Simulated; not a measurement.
BaSi$_{2}$ in space group P4/mmm (No. 123; Si on 2f, Ba on 1b) at seven volumes, the unnamed program at the PBE level (PAW), shape and atoms relaxed at each. One row is withheld.

```
V (Å³/atom)  P (GPa)
-----------  -------
23.336          5.07
24.105             ?
24.875          1.40
25.644          0.00
26.413         -1.17
27.183         -2.22
27.952         -3.14
```

**Question.** Fit the shown pressures and predict the withheld one.

**Answer.** P = (3/2)B₀(x^(7/2) − x^(5/2))[1 + (3/4)(B′ − 4)(x − 1)] with x = (V₀/V)^(2/3). Least squares on the six rows gives V₀ = 25.648 Å³/atom, B₀ = 43.6 GPa, B′ = 4.33. At V = 24.105, x = 1.0422 and P = 3.09 GPa. The run itself gave 3.09 GPa.

A made-up cell: these elements were put on the sites of a structure type; neither database checked (COD, Materials Project) lists it. COD files the formula under space group No. 62, 191, so this cell is another polymorph or a model. Whether it is the stable phase at ambient conditions was not checked. The PBE relaxation kept the symmetry of its start; whether a distortion lowers the energy is not shown. Spin–orbit coupling is left out wherever it is not named.

Potentials: the later of the program's two PAW sets.
